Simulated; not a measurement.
# TaSiAs and the effect of the pressure

The cell as given:

```cif
data_structure
_symmetry_space_group_name_H-M 'P4/nmm:1'
_symmetry_Int_Tables_number 129
_cell_length_a 3.4990
_cell_length_b 3.4990
_cell_length_c 7.8570
_cell_angle_alpha 90.000
_cell_angle_beta 90.000
_cell_angle_gamma 90.000
_cell_volume 96.19
loop_
_atom_site_label
_atom_site_type_symbol
_atom_site_symmetry_multiplicity
_atom_site_Wyckoff_symbol
_atom_site_fract_x
_atom_site_fract_y
_atom_site_fract_z
_atom_site_occupancy
Ta1 Ta 2 c 0.00000 0.50000 0.74400 1
As1 As 2 c 0.00000 0.50000 0.39100 1
Si1 Si 2 a 0.50000 0.50000 0.00000 1
```

The cell comes from a database or a generator and needn't be the form met in nature.

Kept alike: task relaxation of cell and atoms; functional PBEsol; k mesh 6 × 6 × 3; occupations fermi-dirac, width 0.05 eV; no spin polarisation. Program: an electronic-structure code, built-in PAW, cutoff 420 eV. The mesh is that of the run's cell of 6 atoms. No spin-orbit coupling.

| run | volume (Å³/atom) | first edge of the run's cell (Å) | third edge of the run's cell (Å) |
| --- | --- | --- | --- |
| A | 15.634 | 3.467 | 7.806 |
| B | 15.021 | 3.418 | 7.716 |
| C | 13.886 | 3.323 | 7.544 |
| D | 14.400 | 3.367 | 7.623 |
| E | 15.810 | 3.480 | 7.832 |
| F | 15.389 | 3.447 | 7.770 |

The relaxations keep at least the cell's symmetry (P4/nmm). For a metal such a mesh leaves the last digits unconverged. The runs follow the start's structure, whether or not it is the stable one at these pressures. All rows use potentials made for PBE.

Problem. The runs differ in the pressure alone: 0; 2; 5; 10; 20; 30 GPa. Which run is which?

Solution. Run A is 2 GPa; run B is 10 GPa; run C is 30 GPa; run D is 20 GPa; run E is 0 GPa; run F is 5 GPa. The volume falls from 15.810 to 13.886 Å³/atom between 0 and 30 GPa. The volume falls ever more slowly, since the solid stiffens under load. At the pressures aimed at, which the runs meet within some tenths of a GPa, the step from 0 to 5 GPa gives a mean bulk modulus near 185 GPa, the last step 275 GPa. The first edge of the run's cell falls from 3.480 to 3.323 Å between 0 and 30 GPa. The third edge of the run's cell falls from 7.832 to 7.544 Å between 0 and 30 GPa.

Run times: 6 timed runs behind this (PBEsol cell relaxation; inputs of 6 atoms) needed 13 to 22 s of wall time each (median 17 s), on 2 threads of various Arm Neoverse and Intel Xeon processors. Launch command: `dft run input.yaml --threads 2 --pin off --max-ram 5632MiB --backend cpu --events-out ev --progress --plain --runs-dir out`. The hosts were shared, and the program was a development build.
